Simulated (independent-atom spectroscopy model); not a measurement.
Model calculation of the angle-resolved photoelectron peak ratio of a uniform film on a substrate, with effective attenuation lengths from TPP-2M inelastic mean free paths (nominal band gaps) corrected for elastic scattering by the single-scattering albedo, Dirac-Hartree-Slater cross sections, magic-angle geometry in the dipole approximation. Angles are from the surface normal. Film WSe₂ (9.12 g/cm³) on SiO₂ (2.2 g/cm³), photon energy 9251.7 eV, peaks W 3p3/2 (film) and Si 1s (substrate).

Attenuation lengths: 7.75 nm for the film peak in the film, 8.19 nm for the substrate peak in the film and 15.2 nm in the substrate.

**Question.** The model is R = R∞·[1 − exp(−d/(L_f cos θ))]/exp(−d/(L_s cos θ)), with L_f and L_s the lengths of the film and substrate peaks in the film, and R∞ = 1.798 the ratio of the two bulk signals. How thick is the film?

```
emission angle (°)  film/substrate ratio
                 0                  3.26
                10                  3.33
                20                  3.59
                30                  4.11
                40                  5.08
                45                  5.88
                50                  7.05
                55                  8.89
```

**Answer.** d = 8.3 nm. At normal emission 1 − exp(−d/L_f) = 0.657 and exp(−d/L_s) = 0.363, which gives R ≈ 3.26.
